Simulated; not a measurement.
Here is the system:

OsO2:
```yaml
crystal:
  lattice:
    - [4.46692, 0.00000, 0.00000]
    - [0.00000, 4.46692, 0.00000]
    - [0.00000, 0.00000, 3.19274]
  atoms:
    - { symbol: Os, position: [0.00000, 0.00000, 0.00000] }
    - { symbol: Os, position: [0.50000, 0.50000, 0.50000] }
    - { symbol: O, position: [0.30804, 0.30804, 0.00000] }
    - { symbol: O, position: [0.69196, 0.69196, 0.00000] }
    - { symbol: O, position: [0.19196, 0.80804, 0.50000] }
    - { symbol: O, position: [0.80804, 0.19196, 0.50000] }
```

This is the r²SCAN-relaxed structure.

### Question
All from plane-wave PAW r²SCAN, unless another level is named. Predict the electronic character.

### Answer
metallic (no gap).

### Question
Give the density of states at the Fermi level.

### Answer
0.33 states/eV per atom (mean over ±0.08 eV).

### Question
Next, the formation energy from the elements (no fitted shifts)?

### Answer
-1.02 eV/atom.

Space group P4_2/mnm (rutile). The workflow started from a Materials Project entry (that database holds measured and hypothetical structures alike); the Crystallography Open Database files this formula in space group No. 136, but the cells were not matched. Its standing as an ambient phase is unchecked. Symmetry was held in the r²SCAN relaxation; its stability against distortions is not shown here. The run is not spin-polarised. The references are the lowest solids computed at this level, not always the standard phases (solids in place of the gases). Scalar-relativistic: spin–orbit coupling is off unless named, which matters more the heavier the elements.

Potentials: the later of the program's two PAW sets.
